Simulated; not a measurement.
BN:
```yaml
crystal:
  lattice:
    - [0.00000, 1.80255, 1.80255]
    - [1.80255, 0.00000, 1.80255]
    - [1.80255, 1.80255, 0.00000]
  atoms:
    - { symbol: B, position: [0.00000, 0.00000, 0.00000] }
    - { symbol: N, position: [0.25000, 0.25000, 0.25000] }
```

This is the PBEsol-relaxed structure. Tensor components refer to the Cartesian frame of this cell.

Question: All from plane-wave PAW PBEsol, unless another level is named. Estimate the Debye temperature from the elastic constants.

Answer: 1900 K.

Question: What about the piezoelectric stress constants (proper, relaxed ions, C/m²)?

Answer: e14 = e25 = e36 = -0.78.

Question: Predict the elastic constants (relaxed ions, GPa).

Answer: C11 = 792, C12 = 181, C44 = 455.

Space group F-43m (zinc blende). Symmetry was held in the PBEsol relaxation.

Potentials: the earlier of the program's two PAW sets. The files were generated under PBE; for other functionals the program regenerates the frozen cores, and for LDA and PBEsol the local potential too.
